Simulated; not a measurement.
VN (rock salt) was relaxed and computed twice (plane waves, PAW), once with PBE and once with PBEsol.

```csv
,run 1,run 2
cell,"a = 4.117 Å, b = 4.117 Å, c = 4.117 Å, α = 90.00°, β = 90.00°, γ = 90.00°","a = 4.073 Å, b = 4.073 Å, c = 4.073 Å, α = 90.00°, β = 90.00°, γ = 90.00°"
ΔH_f (eV/atom),-0.96,-1.16
B₀ by P(V) fit (GPa),314,344
```

### Question
Which run used which functional?

### Answer
Run 1 is PBE, run 2 is PBEsol.

Began spin-polarised and lost the moments: VN, rock salt with PBE; VN, rock salt with PBEsol. All cells were relaxed under the symmetry of their starts (and spin orders); stability against distortions was not tested throughout.

Potentials: the later of the program's two PAW sets.

The program is a plane-wave DFT code.

Formation energies count from the lowest solids of the elements computed at the same level, not from gases.
